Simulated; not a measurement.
hypothetical SnS₂ (2H-MoS2 type, space group P6_3/mmc)

```xyz
6
Lattice="3.5613 0.0000 0.0000 -1.7806 3.0841 0.0000 0.0000 0.0000 11.1486" Properties=species:S:1:pos:R:3 pbc="T T T"
Sn     0.0000     2.0561     2.7871
Sn     1.7806     1.0280     8.3614
S      0.0000     2.0561     6.7542
S      1.7806     1.0280     1.1799
S      1.7806     1.0280     4.3944
S      0.0000     2.0561     9.9687
```

The slice is a (0001) plane (indices of the conventional cell) through the point (0.333, 0.667, 0.250) (fractional), spanned by u = [110] and v = [1 -1 0] in vectors of this cell: u (3.56 Å) and v (6.17 Å, at 90° to u). It covers one period; positions are fractions (u, v).

Method: PBEsol-D3(BJ) (plane waves to 420 eV, PAW, scalar-relativistic). k mesh 15×15×5. Near the nuclei the fields are pseudised (PAW); where an atom keeps semicore shells as valence, they peak there. SnS2 was placed on the 2H-MoS2 prototype; in this space group it isn't among the measured cells at hand, so it is a hypothetical phase, unless it forms under other conditions; the measured ambient cells at hand have space group No. 164. SnS2 was relaxed with its symmetry unable to fall.

Problem. Sketch the valence electron density on this plane as a map.

Solution. 
```
|9988775533221111112233557788|
|7777664433222211222233446677|
|5555443322222211222222334455|
|3333332222221111112222223333|
|2222111111111111111111111122|
|0011111111112222221111111111|
|0000001111222222222211110000|
|0000001122333333333322110000|
|0000112233445555554433221100|
|0000112244667777776644221100|
|1111223355778899887755332211|
|1111223355779999997755332211|
|1111223355778899887755332211|
|1122223344667777776644332222|
|1122222233445555554433222222|
|1111222222333333333322222211|
|1111111111112222221111111111|
|2222111111111100111111111122|
|2222221111000000000011112222|
|3333332211000000000011223333|
|5555443322110000001122334455|
|7777664422110000001122446677|
|9988775533221111112233557788|
|9999775533221111112233557799|
```
Scale: ten equal steps from -1.31 (start of '0') to 1.22 (end of '9'), in the order '0123456789'. Values: log₁₀ of the valence density in e/Å³. The map has 14 points along u (two characters each, u = 0 at the left) and 24 along v (v = 0 in the bottom row). The scale is logarithmic, as a density can span decades between atoms and voids.
